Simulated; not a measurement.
Input and command of a plane-wave DFT calculation:

```yaml
crystal:
  lattice:
    - [0.0, 4.8950217214, 4.8950217214]
    - [4.8950217214, 0.0, 4.8950217214]
    - [4.8950217214, 4.8950217214, 0.0]
  atoms:
    - { symbol: Cs, position: [0.2508541988, 0.2491458012, 0.2491458012] }
    - { symbol: Cs, position: [0.7508541988, 0.7491458012, 0.7491458012] }
    - { symbol: Rb, position: [0.4923391555, 0.5076608445, 0.5076608445] }
    - { symbol: Tl, position: [0.0003370395, -0.0003370395, -0.0003370395] }
    - { symbol: F, position: [0.2248311352, 0.7751688648, 0.7751688648] }
    - { symbol: F, position: [0.2295409353, 0.7704590647, 0.2201055215] }
    - { symbol: F, position: [0.7798944785, 0.2201055215, 0.7704590647] }
    - { symbol: F, position: [0.7798944785, 0.7704590647, 0.2201055215] }
    - { symbol: F, position: [0.2295409353, 0.2201055215, 0.7704590647] }
    - { symbol: F, position: [0.7751846784, 0.2248153216, 0.2248153216] }
basis:
  ecutwfc: 420
kpoints:
  mp_grid: { grid: [4, 4, 4] }
hamiltonian:
  xc: pbe
scf:
  occupations: { method: gaussian, width: 0.05 }
output:
  forces: true
  stress: true
  eigenvalues: true
```

```bash
dft run input.yaml --threads 2 --pin off --max-ram 5120MiB --backend cpu --events-out ev --progress --plain --runs-dir out
```

Processor: Arm Neoverse V1, 2 threads, on a host shared with other jobs.

**Question.** How long does it run, and how much memory does it take?

**Answer.** About 6.4 s on 2 threads of Arm Neoverse V1, with other jobs on the host, peak memory 0.52 GiB. 
